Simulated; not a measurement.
Ag$_{2}$O in space group Pn-3m (No. 224; Ag on 4c, O on 2a) at seven volumes, r²SCAN (plane waves, PAW), scaled uniformly. One row is withheld.

```csv
V (Å³/atom),P (GPa),gap on the k-mesh (eV)
16.322,?,?
16.860,6.01,0.34
17.398,2.73,0.29
17.936,0.01,0.24
18.474,-2.26,0.20
19.013,-4.15,0.17
19.551,-5.72,0.13
```

Question: Fit the shown pressures and predict the withheld one.

Answer: P = (3/2)B₀(x^(7/2) − x^(5/2))[1 + (3/4)(B′ − 4)(x − 1)] with x = (V₀/V)^(2/3). Least squares on the six rows gives V₀ = 17.938 Å³/atom, B₀ = 82.7 GPa, B′ = 5.11. At V = 16.322, x = 1.0650 and P = 9.94 GPa. The run itself gave 9.94 GPa.

Question: Do the same for the gap.

Answer: A parabola in y = ln(V/V₀) gives E_g = 0.24 + (-1.4)y + (2)y² eV; at y = -0.0944 the fit, with its coefficients unrounded, gives 0.40 eV. The run gave 0.40 eV.

Symmetry was held in the r²SCAN relaxation; of distortions, only those at the zone centre were tested. No spin polarisation was allowed. Scalar-relativistic: spin–orbit coupling is off unless named, which matters more the heavier the elements.

Potentials: the later of the program's two PAW sets.
